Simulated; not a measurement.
## LiTiVO₅: do the settings matter for the field gradients?

Cell: a computed structure from the Materials Project (it need not be an observed phase).

Space group Cmme (No. 67); a = 9.2876, b = 9.5618, c = 4.6007 Å.

| site | Wyckoff | site symmetry | x | y | z |
| --- | --- | --- | --- | --- | --- |
| Li | 4e | .2/m. | 0.2500 | 0.7500 | 0.0000 |
| Ti | 4b | 222 | 0.2500 | 0.0000 | 0.5000 |
| V | 4g | mm2 | 0.5000 | 0.7500 | 0.6219 |
| O7 | 16o | 1 | 0.1413 | 0.8837 | 0.2720 |
| O8 | 4g | mm2 | 0.5000 | 0.7500 | 0.2648 |

One atom of each set is listed; the run and its k-mesh use a cell of 16 atoms with edges of 6.66, 6.66, 4.60 Å.

Reference run. Level of theory: DFT, PBE, plane waves and PAW (field gradients read without the response of the frozen cores, which leaves them typically 4 to 6 % off), scalar-relativistic, 420 eV cutoff, Γ-centred 3×3×5 k-points, Fermi–Dirac smearing 0.02 eV.

Problem. The input is changed as follows: `hamiltonian.xc`: pbe → lda; `scf.occupations.width`: 0.02 → 0.025. What happens to V_zz (10²¹ V/m²) and η?

Solution. 

| site | V_zz reference | η reference | V_zz changed | η changed |
| --- | --- | --- | --- | --- |
| Li | 0.27 | 0.06 | 0.26 | 0.06 |
| Ti | -3.71 | 0.22 | -3.70 | 0.22 |
| V | 2.36 | 0.25 | 2.03 | 0.27 |
| O7 | 4.09 | 0.43 | 3.78 | 0.42 |
| O8 | -0.35 | 0.31 | -0.77 | 0.16 |

The largest change of V_zz is on O8, from -0.35 to -0.77. In per cent, |V_zz| changes by 0 on Ti, -14 on V, -7 on O (all sites that start above 0.5). At these positions the changed run has forces up to 1.8 eV/Å, so its atoms aren't at their own equilibrium. Its pressure is -11 GPa, against -3 GPa in the reference run. SCF iterations: 9 and 10. New warnings: pseudo functional mismatch.

On the reference run: The largest force is 1.1 eV/Å, so the atoms aren't at the calculated equilibrium and relaxing them would move these values.

Time and hardware: of two timed runs behind this (inputs of 16 atoms), the shorter took 11 s of wall time and the longer 12 s, on one thread of Intel Xeon Platinum 8488C (Sapphire Rapids). Launch command: `dft run input.yaml --threads 1 --pin off --max-ram 3072MiB --backend cpu --events-out ev --progress --plain --runs-dir out`. The hosts were shared, so the times are rough. The program was a development build.
